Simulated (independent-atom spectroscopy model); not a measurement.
Model calculation of the refractive index n = 1 − δ + i β from Henke atomic scattering factors, independent atoms; the tables cover 30 eV to 30 keV.

The intended calculation: Eu₂Si₃Cu₄Ge, density 6.985 g/cm³, photon energy 6403.8 eV.

Q: This was typed. What does the program do?

```yaml
formula: EuSi4Cu3Ge2
density: 6.985   # g/cm3
photon_energy: 6403.8   # eV
```

A: It runs and returns δ = 3.049e-05, β = 1.397e-06. The atom counts were typed in reverse order, EuSi₄Cu₃Ge₂ for Eu₂Si₃Cu₄Ge. The sound input gives δ = 2.926e-05 and β = 1.507e-06.
